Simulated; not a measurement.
**Polymorphs of TiCo3**

7 relaxations of TiCo3 ended in 3 distinct structures. Level of theory: PBEsol (plane waves to 420 eV, PAW, scalar-relativistic).

| # | space group | Pearson | type | E − E(lowest) (eV/atom) | V (Å³/atom) | coordination | runs ending here | spin order |
|---|---|---|---|---|---|---|---|---|
| 1 | Pm-3m | cP4 | Cu3Au type | 0.00 | 10.97 | Ti 12 (cuboctahedral)+6, Co 12 (cuboctahedral) | 5 | non-magnetic |
| 2 | P6₃/mmc | hP8 | – | 0.04 | 11.23 | – | 1 | ferrimagnetic in a cell of 8 atoms |
| 3 | I4/mmm | tI8 | – | 0.07 | 11.31 | – | 1 | ferrimagnetic in a cell of 4 atoms |

Coordination numbers (neighbours up to the widest gap in distance over summed covalent radii, below 1.35; n+m marks a second, longer set). All are gapless at this level. Pm-3m, cP4, Cu3Au type is the lowest of the structures calculated here.

Space group Pm-3m (No. 221); a = 3.5267 Å, b = 3.5267 Å, c = 3.5267 Å, α = 90.00°, β = 90.00°, γ = 90.00°

```
atom  site  symmetry       x       y       z
----  ----  --------  ------  ------  ------
Ti      1a      m-3m  0.0000  0.0000  0.0000
Co      3c    4/mm.m  0.0000  0.5000  0.5000
```

2 runs with a doubtful electronic state, a coarser numerical grid, an end not at rest or a source that can't be used are left out. Each run could gain symmetry but not lose that of its start, so entries can be saddle points. From databases, or of a type measured for this composition: Pm-3m, cP4, Cu3Au type, non-magnetic; P6₃/mmc, hP8, ferrimagnetic in a cell of 8 atoms; the others are generated cells (placed on structure types, drawn at random, substituted or restacked) that were not matched to a known phase here. Pm-3m is listed in its non-magnetic state; a run with spin kept a weak ferrimagnetic moment (0.65 μB per cell of 4 atoms) and ended very slightly lower in energy, too close to tell which of the two states is the ground state. Static energies at zero pressure. Spin states reached: non-magnetic, ferrimagnetic; non-magnetic ones ran without spin or lost their moments; spin orders were not searched systematically.
